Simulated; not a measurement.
A relaxation computed with an electronic-structure code, from input to last step.

```yaml
crystal:
  lattice:
    - [5.399002003, 0.0, 0.0]
    - [-2.6995010015, 4.6756728896, 0.0]
    - [0.0, 0.0, 5.0207493158]
  atoms:
    - { symbol: Sc, position: [0.3333333333, 0.6666666667, 0.75] }
    - { symbol: Sc, position: [0.6666666667, 0.3333333333, 0.25] }
    - { symbol: B, position: [0.0, 0.0, 0.0] }
    - { symbol: B, position: [0.0, 0.0, 0.5] }
    - { symbol: Ir, position: [0.19335, 0.3867, 0.25] }
    - { symbol: Ir, position: [0.80665, 0.19335, 0.75] }
    - { symbol: Ir, position: [0.6133, 0.80665, 0.25] }
    - { symbol: Ir, position: [0.80665, 0.6133, 0.75] }
    - { symbol: Ir, position: [0.19335, 0.80665, 0.25] }
    - { symbol: Ir, position: [0.3867, 0.19335, 0.75] }
basis:
  ecutwfc: 420
kpoints:
  mp_grid: { grid: [6, 6, 4] }
hamiltonian:
  xc: pbe
scf:
  occupations: { method: gaussian, width: 0.1 }
  lower_state_search: "off"
output:
  forces: true
  stress: true
  eigenvalues: true
relax:
  adjacent_minimum: "off"
  f_tol: 0.04
  max_steps: 70
  cell: { stress_tol: 0.4 }
```

```bash
dft run input.yaml --threads 1 --pin off --max-ram 2560MiB --backend cpu --events-out ev --progress --plain --runs-dir out
```

The calculation used DFT PBE, scalar-relativistic, plane waves, PAW.

Of 8 frames 8 are shown, positions in Å and forces in eV/Å; the SCF threshold varies from step to step. Steps run on the plane waves of an earlier cell, with a Pulay correction in the pressure. The basis is chosen afresh for the last frame, the zero of the energies, and at times for earlier ones too; energy and pressure step there, also at an unchanged geometry.

```xyz
10
Lattice="5.3990 0.0000 0.0000 -2.6995 4.6757 0.0000 0.0000 0.0000 5.0207" Properties=species:S:1:pos:R:3:forces:R:3 pbc="T T T" step=1 free_energy_over_end_meV_per_atom=792.56 pressure_GPa=53.50
Sc    0.0000    3.1171    3.7656    0.0000    0.0000    0.0000
Sc    2.6995    1.5586    1.2552    0.0000    0.0000    0.0000
B     0.0000    0.0000    0.0000    0.0000    0.0000    0.0000
B     0.0000    0.0000    2.5104    0.0000    0.0000    0.0000
Ir    0.0000    1.8081    1.2552    0.0000  -11.7714    0.0000
Ir    3.8332    0.9040    3.7656   10.1944   -5.8857    0.0000
Ir    1.1337    3.7716    1.2552   10.1944    5.8857    0.0000
Ir    2.6995    2.8676    3.7656    0.0000   11.7714    0.0000
Ir   -1.1337    3.7716    1.2552  -10.1944    5.8857    0.0000
Ir    1.5658    0.9040    3.7656  -10.1944   -5.8857    0.0000
10
Lattice="5.6619 0.0000 0.0000 -2.8309 4.9033 0.0000 0.0000 0.0000 5.1307" Properties=species:S:1:pos:R:3:forces:R:3 pbc="T T T" step=2 free_energy_over_end_meV_per_atom=50.90 pressure_GPa=-1.47
Sc    0.0000    3.2689    3.8480    0.0000    0.0000    0.0000
Sc    2.8309    1.6344    1.2827    0.0000    0.0000    0.0000
B     0.0000    0.0000    0.0000    0.0000    0.0000    0.0000
B     0.0000    0.0000    2.5653    0.0000    0.0000    0.0000
Ir    0.0000    1.7497    1.2827    0.0000   -2.0281    0.0000
Ir    4.1465    0.8749    3.8480    1.7564   -1.0141    0.0000
Ir    1.3156    4.0284    1.2827    1.7564    1.0141    0.0000
Ir    2.8309    3.1536    3.8480    0.0000    2.0281    0.0000
Ir   -1.3156    4.0284    1.2827   -1.7564    1.0141    0.0000
Ir    1.5153    0.8749    3.8480   -1.7564   -1.0141    0.0000
10
Lattice="5.6108 0.0000 0.0000 -2.8054 4.8591 0.0000 0.0000 0.0000 4.9344" Properties=species:S:1:pos:R:3:forces:R:3 pbc="T T T" step=3 free_energy_over_end_meV_per_atom=28.80 pressure_GPa=13.22
Sc    0.0000    3.2394    3.7008    0.0000    0.0000    0.0000
Sc    2.8054    1.6197    1.2336    0.0000    0.0000    0.0000
B     0.0000    0.0000    0.0000    0.0000    0.0000    0.0000
B     0.0000    0.0000    2.4672    0.0000    0.0000    0.0000
Ir    0.0000    1.6701    1.2336    0.0000    0.4143    0.0000
Ir    4.1645    0.8350    3.7008   -0.3588    0.2072    0.0000
Ir    1.3591    4.0241    1.2336   -0.3588   -0.2072    0.0000
Ir    2.8054    3.1890    3.7008    0.0000   -0.4143    0.0000
Ir   -1.3591    4.0241    1.2336    0.3588   -0.2072    0.0000
Ir    1.4463    0.8350    3.7008    0.3588    0.2072    0.0000
10
Lattice="5.6726 0.0000 0.0000 -2.8363 4.9126 0.0000 0.0000 0.0000 5.0156" Properties=species:S:1:pos:R:3:forces:R:3 pbc="T T T" step=4 free_energy_over_end_meV_per_atom=5.72 pressure_GPa=2.36
Sc    0.0000    3.2751    3.7617    0.0000    0.0000    0.0000
Sc    2.8363    1.6375    1.2539    0.0000    0.0000    0.0000
B     0.0000    0.0000    0.0000    0.0000    0.0000    0.0000
B     0.0000    0.0000    2.5078    0.0000    0.0000    0.0000
Ir    0.0000    1.7048    1.2539    0.0000   -0.3992    0.0000
Ir    4.1962    0.8524    3.7617    0.3457   -0.1996    0.0000
Ir    1.3599    4.0603    1.2539    0.3457    0.1996    0.0000
Ir    2.8363    3.2079    3.7617    0.0000    0.3992    0.0000
Ir   -1.3599    4.0603    1.2539   -0.3457    0.1996    0.0000
Ir    1.4764    0.8524    3.7617   -0.3457   -0.1996    0.0000
10
Lattice="5.7259 0.0000 0.0000 -2.8630 4.9588 0.0000 0.0000 0.0000 4.9898" Properties=species:S:1:pos:R:3:forces:R:3 pbc="T T T" step=5 free_energy_over_end_meV_per_atom=1.58 pressure_GPa=-0.76
Sc    0.0000    3.3059    3.7424    0.0000    0.0000    0.0000
Sc    2.8630    1.6529    1.2475    0.0000    0.0000    0.0000
B     0.0000    0.0000    0.0000    0.0000    0.0000    0.0000
B     0.0000    0.0000    2.4949    0.0000    0.0000    0.0000
Ir    0.0000    1.7052    1.2475    0.0000    0.0659    0.0000
Ir    4.2491    0.8526    3.7424   -0.0570    0.0329    0.0000
Ir    1.3862    4.1062    1.2475   -0.0570   -0.0329    0.0000
Ir    2.8630    3.2536    3.7424    0.0000   -0.0659    0.0000
Ir   -1.3862    4.1062    1.2475    0.0570   -0.0329    0.0000
Ir    1.4768    0.8526    3.7424    0.0570    0.0329    0.0000
10
Lattice="5.7270 0.0000 0.0000 -2.8635 4.9598 0.0000 0.0000 0.0000 4.9738" Properties=species:S:1:pos:R:3:forces:R:3 pbc="T T T" step=6 free_energy_over_end_meV_per_atom=1.28 pressure_GPa=-0.29
Sc    0.0000    3.3065    3.7304    0.0000    0.0000    0.0000
Sc    2.8635    1.6533    1.2435    0.0000    0.0000    0.0000
B     0.0000    0.0000    0.0000    0.0000    0.0000    0.0000
B     0.0000    0.0000    2.4869    0.0000    0.0000    0.0000
Ir    0.0000    1.7082    1.2435    0.0000    0.0256    0.0000
Ir    4.2477    0.8541    3.7304   -0.0222    0.0128    0.0000
Ir    1.3842    4.1057    1.2435   -0.0222   -0.0128    0.0000
Ir    2.8635    3.2516    3.7304    0.0000   -0.0256    0.0000
Ir   -1.3842    4.1057    1.2435    0.0222   -0.0128    0.0000
Ir    1.4793    0.8541    3.7304    0.0222    0.0128    0.0000
10
Lattice="5.7291 0.0000 0.0000 -2.8646 4.9616 0.0000 0.0000 0.0000 4.9606" Properties=species:S:1:pos:R:3:forces:R:3 pbc="T T T" step=7 free_energy_over_end_meV_per_atom=1.19 pressure_GPa=0.01
Sc    0.0000    3.3077    3.7205    0.0000    0.0000    0.0000
Sc    2.8646    1.6539    1.2402    0.0000    0.0000    0.0000
B     0.0000    0.0000    0.0000    0.0000    0.0000    0.0000
B     0.0000    0.0000    2.4803    0.0000    0.0000    0.0000
Ir    0.0000    1.7106    1.2402    0.0000   -0.0001    0.0000
Ir    4.2477    0.8553    3.7205    0.0001   -0.0001    0.0000
Ir    1.3831    4.1063    1.2402    0.0001    0.0001    0.0000
Ir    2.8646    3.2510    3.7205    0.0000    0.0001    0.0000
Ir   -1.3831    4.1063    1.2402   -0.0001    0.0001    0.0000
Ir    1.4814    0.8553    3.7205   -0.0001   -0.0001    0.0000
10
Lattice="5.7291 0.0000 0.0000 -2.8646 4.9616 0.0000 0.0000 0.0000 4.9606" Properties=species:S:1:pos:R:3:forces:R:3 pbc="T T T" step=8 free_energy_over_end_meV_per_atom=0.00 pressure_GPa=0.09
Sc    0.0000    3.3077    3.7205    0.0000    0.0000    0.0000
Sc    2.8646    1.6539    1.2402    0.0000    0.0000    0.0000
B     0.0000    0.0000    0.0000    0.0000    0.0000    0.0000
B     0.0000    0.0000    2.4803    0.0000    0.0000    0.0000
Ir    0.0000    1.7106    1.2402    0.0000   -0.0016    0.0000
Ir    4.2477    0.8553    3.7205    0.0013   -0.0008    0.0000
Ir    1.3831    4.1063    1.2402    0.0013    0.0008    0.0000
Ir    2.8646    3.2510    3.7205    0.0000    0.0016    0.0000
Ir   -1.3831    4.1063    1.2402   -0.0013    0.0008    0.0000
Ir    1.4814    0.8553    3.7205   -0.0013   -0.0008    0.0000
```

The start puts this composition into another compound's structure type, which needn't suit it. At the end the space group is P6_3/mmc (tolerance 0.05 Å).

Time: 110 s on 1 thread of Arm Neoverse V1, with other jobs on the host, peak memory 0.53 GiB.

The k mesh is coarse. Spin–orbit coupling is left out, which can shift energies with elements as heavy as these.